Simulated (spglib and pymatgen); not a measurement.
Space group F-43m (No. 216); a = b = c = 6.098 Å, α = β = γ = 90.00°

| atom | site | symmetry | x | y | z |
|---|---|---|---|---|---|
| Be | 16e | .3m | 0.6248 | 0.6248 | 0.6248 |
| Be | 4c | -43m | 0.2500 | 0.2500 | 0.2500 |
| Au | 4a | -43m | 0.0000 | 0.0000 | 0.0000 |

### Question
List the strongest reflections for Cu Kα radiation (λ = 1.54184 Å).

### Answer
Simulated powder pattern, Cu Kα, λ = 1.54184 Å (kinematic, ideal powder, no thermal factors, no anomalous dispersion; the 30 strongest lines at most, above 1 %, up to 2θ = 90°):

```csv
2θ (°),d (Å),I/Imax (%),hkl
25.30,3.521,100,(111)
29.29,3.049,54,(200)
41.90,2.156,48,(220)
49.58,1.839,60,(311)
51.95,1.760,15,(222)
60.76,1.524,6.4,(400)
66.88,1.399,21,(331)
68.86,1.364,20,(420)
76.54,1.245,17,(422)
82.13,1.174,20,(511)+(333)
```

The structure is the DFT-relaxed one (GGA, GGA+U or r2SCAN) of Materials Project entry mp-1220. Analysis: spglib and pymatgen, 0.01 Å.
